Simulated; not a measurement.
## InPd: computed property card

InPd:
```yaml
crystal:
  lattice:
    - [3.24694, 0.00000, 0.00000]
    - [0.00000, 3.24694, 0.00000]
    - [0.00000, 0.00000, 3.24694]
  atoms:
    - { symbol: In, position: [0.50000, 0.50000, 0.50000] }
    - { symbol: Pd, position: [0.00000, 0.00000, 0.00000] }
```

Space group Pm-3m (No. 221), CsCl type; conventional cell a = b = c = 3.247 Å, α = β = γ = 90.00°.

Method: the unnamed program at the PBEsol level (PAW). The cell and atoms are relaxed at this level. Other levels are named where they apply.

### Cell and energy

```json
{
 "volume_per_atom": "17.12 Å³",
 "density": "10.73 g/cm³",
 "Formation energy from the elements (no fitted shifts)": "-529 meV/atom"
}
```

### Electronic structure

```json
{
  "electronic_character": "metallic (no gap)",
  "Density of states at the Fermi level": "0.35 states/eV per atom (mean over ±0.08 eV)",
  "Gap with spin–orbit coupling": "none (metallic)"
}
```

### Mechanics

```json
{
  "Bulk modulus (Birch–Murnaghan fit)": "1350 kbar",
  "Pressure derivative B′": "5.8",
  "Elastic constants (relaxed ions, GPa)": "C11 = 158, C12 = 126, C44 = 56.7",
  "mechanical_stability": "stable (all eigenvalues of C positive)",
  "hill_bulk_and_shear_moduli": "136 and 34.3 GPa",
  "Young's modulus": "94.9 GPa",
  "Poisson's ratio": "0.38",
  "debye_temperature_from_the_elastic_constants": "233 K"
}
```

### Phonons

```json
{
  "highest_zone_centre_frequency": "145 cm⁻¹",
  "zone_centre_stability": "no imaginary mode at Γ"
}
```

Symmetry was held in the PBEsol relaxation. The run is not spin-polarised. As this level gives no gap, shear constants depend on the k-mesh and smearing (Fermi–Dirac, 0.1 eV here). As this level gives no gap, phonon frequencies hold no LO–TO term and depend on the k-mesh and smearing (Fermi–Dirac, 0.1 eV here). The references are the lowest solids computed at this level, not always the standard phases. Scalar-relativistic: spin–orbit coupling is off unless named, which matters more the heavier the elements.

Potentials: the earlier of the program's two PAW sets. The files were generated under PBE; for other functionals the program regenerates the frozen cores, and for LDA and PBEsol the local potential too.
